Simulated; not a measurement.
Computed properties of PaC$_{2}$

```yaml
crystal:
  lattice:
    - [-1.81058, 1.81058, 3.04601]
    - [1.81058, -1.81058, 3.04601]
    - [1.81058, 1.81058, -3.04601]
  atoms:
    - { symbol: Pa, position: [0.00000, 0.00000, 0.00000] }
    - { symbol: C, position: [0.61195, 0.61195, 0.00000] }
    - { symbol: C, position: [0.38805, 0.38805, 0.00000] }
```

Atom numbers follow the list: Pa1, C2, C3.

The cell is the one relaxed in the Materials Project (mp-1018130), not relaxed further here; entries there can be hypothetical.

Where the f shell is localised, expect the real compound to differ from this run without U.

No spin–orbit coupling, which matters for the heavy atoms here.

The calculation used an electronic-structure code, DFT, LDA, all-electron LAPW, scalar-relativistic.

The runs use a Γ-centred 13×13×13 k mesh, Fermi–Dirac smearing of 0.03 eV, basis error target 1 meV/atom, no spin polarisation.

```yaml
Löwdin_charges_with_0.04_e_of_the_cell_spilling_out_of_the_atomic_basis_so_their_sizes_and_signs_hang_on_that_basis: Pa1 0.33, C2 -0.14 e
Band_gap: "none: with an odd electron count and no spin polarisation the bands can't all be full, a metal in this set-up (in compounds, spin order or a distortion in a larger cell can open a gap)"
Pressure_at_this_cell: -83.0 kbar
Volume_per_atom: 13.31 Å³
```

(1) Give the computed value. Density of states at the Fermi level (0.2 eV bin).

(2) Stress xx, yy, zz (compression positive): what does the calculation give?

(3) Predict this quantity. Largest force.

## Answers

(1) 2.56 states/eV per cell.

(2) -8.36, -8.36, -8.17 GPa.

(3) 0.367 eV/Å on C2.

Timing: a run of the calculation behind this (3 atoms in its input) took 3.8 min on one thread (processor not recorded). The program was a development build.
